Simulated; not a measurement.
Here is the system:

Mg3CdO4:
```
CELL_PARAMETERS angstrom
      4.39134     0.00000     0.00000
      0.00000     4.39134     0.00000
      0.00000     0.00000     4.39134
ATOMIC_POSITIONS crystal
  Mg 0.00000 0.50000 0.50000
  Mg 0.50000 0.00000 0.50000
  Mg 0.50000 0.50000 0.00000
  Cd 0.00000 0.00000 0.00000
  O  0.50000 0.00000 0.00000
  O  0.00000 0.50000 0.00000
  O  0.00000 0.00000 0.50000
  O  0.50000 0.50000 0.50000
```

This is the PBEsol-relaxed structure.

### Question
All from DFT-PBEsol with PAW potentials, unless another level is named. Predict the static dielectric constant ε0 (ions relaxed, cell fixed).

### Answer
18.1.

### Question
Predict the electronic dielectric constant ε∞ (DFPT).

### Answer
4.02.

### Question
Predict the Born charges (a third of the trace).

### Answer
Mg +2.08, Cd +2.26, O -2.15 to -2.04 e.

Space group Pm-3m. The first step of the workflow began from a Materials Project structure, measured or hypothetical; the Crystallography Open Database copy checked does not list it. With Mg and Cd taken as one species the cell has the higher symmetry Fm-3m, so it may be an ordered model of a mixed-site phase. Its standing as an ambient phase is unchecked. The PBEsol relaxation kept the symmetry of its start; of distortions, only those at the zone centre were tested. Spin–orbit coupling is left out wherever it is not named.

Potentials: the later of the program's two PAW sets.
